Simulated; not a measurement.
Total density of states per atom from plane-wave PAW PBE, in 0.25 eV bins, energy from the Fermi level:

(E (eV), states/eV/atom): (-3.95, 0.00); (-3.70, 0.26); (-3.45, 0.40); (-3.20, 0.42); (-2.95, 0.43); (-2.70, 0.45); (-2.45, 0.48); (-2.20, 0.59); (-1.95, 0.39); (-1.70, 0.34); (-1.45, 0.60); (-1.20, 0.71); (-0.95, 0.90); (-0.70, 0.74); (-0.45, 56.0); (-0.20, 0.72); (0.05, 1.68); (0.30, 2.91); (0.55, 4.76); (0.80, 2.20); (1.05, 1.36)

Task: Which of these materials gives this?
A. Zr, P4/mbm layer
B. La, P4/mbm layer
C. Yb, P4/mbm layer
D. Ti, P4/mbm layer

Result: C, Yb, P4/mbm layer

The layer was typed in or built on a layer type; whether it exists free-standing was not checked. It is flat by the symmetry kept. Symmetry was held in the PBE relaxation; its stability against distortions is not shown here. The workflow began spin-polarised and lost its moments. The 4f shell is in the valence. No Hubbard U is applied. Scalar-relativistic: spin–orbit coupling is off unless named, which matters more the heavier the elements.

Potentials: the later of the program's two PAW sets.
